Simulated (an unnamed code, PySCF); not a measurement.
HBCl (SMILES [BH]Cl, multiplicity 2): properties at several levels of theory

**Molecular properties.** Dipole moment: 0.48 D (B3LYP/def2-TZVPD, PySCF) [1]. Dipole moment: 0.50 D (CAM-B3LYP/def2-TZVPD, PySCF) [1]. Dipole moment: 0.53 D (PBE/def2-TZVPD, PySCF) [1]. Dipole moment: 0.47 D (r2SCAN/def2-TZVPD, PySCF) [1]. Dipole moment: 0.53 D (ωB97X/def2-TZVPD, PySCF) [1]. Mean static polarisability: 32.3 bohr³ (B3LYP/def2-TZVPD, PySCF) [1]. Mean static polarisability: 31.7 bohr³ (CAM-B3LYP/def2-TZVPD, PySCF) [1]. Mean static polarisability: 33.3 bohr³ (PBE/def2-TZVPD, PySCF) [1]. Mean static polarisability: 31.9 bohr³ (r2SCAN/def2-TZVPD, PySCF) [1]. Mean static polarisability: 31.5 bohr³ (ωB97X/def2-TZVPD, PySCF) [1]. Atomisation energy: 189.3 kcal/mol (CCSD(T)/CBS(cc-pV(Q+d)Z,cc-pV(5+d)Z) + [CCSDT(Q) - CCSD(T)]/cc-pV(Q+d)Z + [CCSDTQ - CCSDT(Q)]/cc-pV(D+d)Z + core + X2C, the unnamed code) [2].

[1] gas phase, geometry PBE0-D3(BJ)/def2-TZVPD. [2] electronic, to ground-state atoms. No spin-orbit coupling.

Read each number with its level of theory.
